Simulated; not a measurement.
A starting guess for InAs:

```
CELL_PARAMETERS angstrom
      3.29991     0.00000     0.00000
      0.00000     3.29991     0.00000
      0.00000     0.00000     3.29991
ATOMIC_POSITIONS crystal
  In 0.00000 0.00000 0.00000
  As 0.50000 0.50000 0.50000
```

**Question.** What pressure does the unnamed program at the PBE level (PAW) find here?

**Answer.** 24.7 GPa.

**Question.** Cell and atoms are relaxed under the start's symmetry. What changes?

**Answer.** The volume grows by 28.1 % and the energy changes by -307 meV/atom; space group Pm-3m. Structure at the end of this first relaxation, on a coarse k-mesh:
```
CELL_PARAMETERS angstrom
      3.58403     0.00000     0.00000
      0.00000     3.58403     0.00000
      0.00000     0.00000     3.58403
ATOMIC_POSITIONS crystal
  In 0.00000 0.00000 0.00000
  As 0.50000 0.50000 0.50000
```

A made-up cell: these elements were put on the sites of a structure type; neither database checked (COD, Materials Project) lists it. It is not the phase usual at ambient conditions (space group No. 216). Symmetry was held in the PBE relaxation; its stability against distortions is not shown here.

Potentials: the later of the program's two PAW sets.
